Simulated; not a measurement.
The relaxed structure here is a generated cell of W: the first start was made by a random draw of sites in a space group, and the end was not matched to a known phase here, so it may be hypothetical. Known forms of W include space group No. 229.

One stationary structure of W. Space group P6/mmm (No. 191). Computed with PBE (plane waves to 420 eV, PAW, scalar-relativistic).

Space group P6/mmm (No. 191); a = 5.3811 Å, b = 5.3811 Å, c = 2.6709 Å, α = 90.00°, β = 90.00°, γ = 120.00°

```csv
atom,site,symmetry,x,y,z
W,3f,mmm,0.0000,0.5000,0.0000
W,1b,6/mmm,0.0000,0.0000,0.5000
```

```yaml
volume_per_atom: 16.74 Å³
band_gap: zero (metallic)
Density of states at the Fermi level: about 0.72 states/eV/atom (0.05 eV Fermi–Dirac broadening, 10×10×17 k-mesh)
shortest_distances: W–W 2.67 Å
k-mesh: 10×10×17
```

Band energies at high-symmetry points (eV from the Fermi level; labels of this space group; no spin-orbit coupling), from −5 eV up to 1.5 eV:

```
point                                                                     energies
-----  ---------------------------------------------------------------------------
Γ                -4.89 -3.34 -3.34 -1.98 -0.32 -0.32 0.18 0.20 0.20 0.20 0.35 0.35
M       -4.95 -4.36 -3.98 -3.41 -3.04 -2.41 -2.23 -2.07 -2.00 -1.86 0.92 1.07 1.38
K                            -4.12 -3.33 -3.33 -2.91 -2.72 -2.72 -2.31 -2.31 -1.93
A      -4.34 -4.34 -3.42 -2.99 -2.99 -2.89 -2.89 -2.78 -0.49 -0.49 -0.10 0.99 0.99
L            -4.92 -3.95 -3.61 -3.54 -3.31 -3.12 -1.58 -1.10 -0.52 -0.15 0.25 0.55
H                -4.84 -4.84 -4.75 -4.75 -2.96 -2.96 -2.08 -2.08 -1.68 -0.65 -0.19
```

No spin polarisation in the result.

The run could not lose the symmetry of its start: the end is stationary, and may be a saddle point rather than a minimum.
